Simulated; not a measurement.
InP (wurtzite, space group No. 186) under volume change, HSE06 (plane waves, PAW), shape and atoms relaxed at each volume.

| V (Å³/atom) | E − E(relaxed) (meV/atom) | P (GPa) | gap on the k-mesh (eV) |
|---|---|---|---|
| 23.378 | … | … | … |
| 24.149 | 22.3 | 4.91 | 1.82 |
| 24.920 | 5.3 | 2.25 | 1.64 |
| 25.691 | 0.0 | -0.01 | 1.44 |
| 26.461 | 4.7 | -1.92 | 1.26 |
| 27.232 | … | … | … |
| 28.003 | 38.4 | -4.91 | 0.90 |

Problem. What belongs in the gaps?

Solution. 
- 23.378, E − E(relaxed) (meV/atom): 53.3
- 23.378, P (GPa): 8.04
- 23.378, gap on the k-mesh (eV): 2.01
- 27.232, E − E(relaxed) (meV/atom): 18.0
- 27.232, P (GPa): -3.54
- 27.232, gap on the k-mesh (eV): 1.08

Problem. What does a third-order Birch–Murnaghan fit give for V₀, B₀ and B′?

Solution. V₀ = 25.69 Å³/atom, B₀ = 69.1 GPa, B′ = 4.5.

Problem. How does the gap respond to pressure near equilibrium?

Solution. dE_g/d ln V ≈ -6.2 eV, so dE_g/dP = −(dE_g/d ln V)/B₀ ≈ 90 meV/GPa (for the gap sampled on this mesh).

Space group P6_3mc (wurtzite). A made-up cell: these elements were put on the sites of a structure type; the Crystallography Open Database copy checked does not list it. It is not the phase usual at ambient conditions (space group No. 216). The HSE06 relaxation kept the symmetry of its start; its stability against distortions is not shown here. Scalar-relativistic: spin–orbit coupling is off unless named, which matters more the heavier the elements.

Potentials: the later of the program's two PAW sets.
